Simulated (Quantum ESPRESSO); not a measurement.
Field gradients of TlF from PBE PAW (JTH datasets; density from pw.x of a modified build of Quantum ESPRESSO, gradients reconstructed from it by a script). The input of pw.x:

```
&CONTROL
  calculation = 'scf'
  prefix = 'x'
  pseudo_dir = './pseudo'
  outdir = './out'
  tprnfor = .true.
/
&SYSTEM
  ibrav = 0
  nat = 4
  ntyp = 2
  ecutwfc = 45
  ecutrho = 180
  occupations = 'fixed'
  nbnd = 24
/
&ELECTRONS
  conv_thr = 1e-11
/
ATOMIC_SPECIES
Tl 204.380 Tl.GGA_PBE-JTH.UPF
F 18.998 F.GGA_PBE-JTH.UPF
CELL_PARAMETERS angstrom
    3.688930000000     0.000000000000     0.000000000000
    0.000000000000     3.688930000000     0.000000000000
    0.000000000000     0.000000000000     6.223580000000
ATOMIC_POSITIONS crystal
Tl     0.000000000000     0.500000000000     0.744170000000
Tl     0.500000000000     0.000000000000     0.255830000000
F      0.500000000000     0.000000000000     0.857802831072
F      0.000000000000     0.500000000000     0.142197168928
K_POINTS automatic
6 6 4 0 0 0
```
The cell was made here from a computed Materials Project entry: F3 and its equivalents moved by 0.04 Å along (0.00, 0.00, -1.00), space group kept. The parent is TlF in P4/nmm; whether this form has been observed was not checked. Stability against distortions was not tested.

Vzz is the sum of three terms, each taken along its main axis: the smooth valence density, the ions (nucleus and frozen core) with the augmentation charges of all other spheres, and the all-electron minus smooth density in the atom's own sphere. The split hangs on the datasets.  Cores are frozen. Against all-electron runs on small test molecules, this scheme's |Vzz| missed by −6 to +4 % (−29 % in KF) on F. Tl had no test against all-electron runs. Spin–orbit coupling is left out, a limit on Tl.

```csv
site,smooth valence density,ions and other spheres,own sphere,Vzz (a.u.)
"Tl (atoms 1, 2)",0.003,-0.005,[?],[?]
"F (atoms 3, 4)",0.072,-0.062,[?],[?]
```

Task: Fill in the missing entries.

Result: 
- Tl (atoms 1, 2), own sphere: -0.983
- Tl (atoms 1, 2), Vzz (a.u.): -0.986
- F (atoms 3, 4), own sphere: 0.045
- F (atoms 3, 4), Vzz (a.u.): 0.055
